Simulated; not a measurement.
FeS2:
```
FeS2
1.0
    4.33451     0.00000     0.00000
    0.00000     5.29429     0.00000
    0.00000     0.00000     3.31984
Fe S
2 4
Direct
  0.50000   0.50000   0.50000
  0.00000   0.00000   0.00000
  0.29219   0.87391   0.50000
  0.70781   0.12609   0.50000
  0.79219   0.62609   0.00000
  0.20781   0.37391   0.00000
```

x, y and z are the axes in which the lattice vectors are written.

Problem. Give the high-frequency dielectric tensor and the Born effective charge tensors of the independent atoms from DFPT, DFT-LDA with PAW potentials.

Solution. 
ε∞:
```
21.4  0.00  0.00
0.00  20.1  0.00
0.00  0.00  18.7
```
Z* of atom 1 (Fe), rows: field, columns: displacement, in e:
```
-5.08   0.72   0.00
 0.71  -5.73   0.00
 0.00   0.00  -4.24
```
Z* of atom 3 (S), rows: field, columns: displacement, in e:
```
2.54  0.22  0.00
0.28  2.86  0.00
0.00  0.00  2.12
```

Space group Pnnm. The cell was relaxed with LDA under the symmetry of its start; phonons on a q-mesh show no instability. The run is not spin-polarised.

Potentials: the later of the program's two PAW sets.
